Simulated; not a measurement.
# Notes on ScCuO₂

```yaml
crystal:
  lattice:
    - [3.21536, 1.85638, 11.39216]
    - [-1.60768, 0.92819, 5.69608]
    - [0.00000, -1.85639, 5.69608]
  atoms:
    - { symbol: Sc, position: [0.25000, 0.50000, 0.50000] }
    - { symbol: Sc, position: [0.75000, 0.50000, 0.50000] }
    - { symbol: O, position: [0.05260, 0.10520, 0.10520] }
    - { symbol: O, position: [0.55260, 0.10520, 0.10520] }
    - { symbol: O, position: [0.44740, 0.89480, 0.89480] }
    - { symbol: O, position: [0.94740, 0.89480, 0.89480] }
    - { symbol: Cu, position: [0.00000, 0.00000, 0.00000] }
    - { symbol: Cu, position: [0.50000, 0.00000, 0.00000] }
```

Method: r2SCAN, no spin polarisation; PAW, plane waves to 500 eV, 4×7×7 Γ-centred mesh, fermi-dirac occupations (width 0.1 eV), atoms fixed.

Band edges: Within 0.7 eV of the edges, the states project mainly on Cu d (73 %) and O p (17 %) below the gap and on Sc d (63 %) above it.
Electronic structure: The gap on the k mesh is 2.33 eV; the mesh may miss the band edges, so the true gap of this level can be smaller.
Forces: The largest is on O4 (and as large on other atoms): 0.83 eV/Å, components (0.00, 0.00, 0.83). It makes 180° with the line to a nearest neighbour, Cu8 at 1.80 Å, pointing away from it.
Contacts: O–Cu at 1.80 Å: least valence density 0.91 e/Å³ and ELF 0.25 there. Sc–O at 2.13 Å: least valence density 0.47 e/Å³ and ELF 0.14 there. These are pseudo-fields; inside the PAW spheres they differ from the all-electron ones.

Caveats: an odd or shifted mesh can miss the band edges, so this level's true gap may be smaller.

Timing: the run behind this (8 atoms in its input) took 2 min on one thread (processor not recorded). The program was a development build.
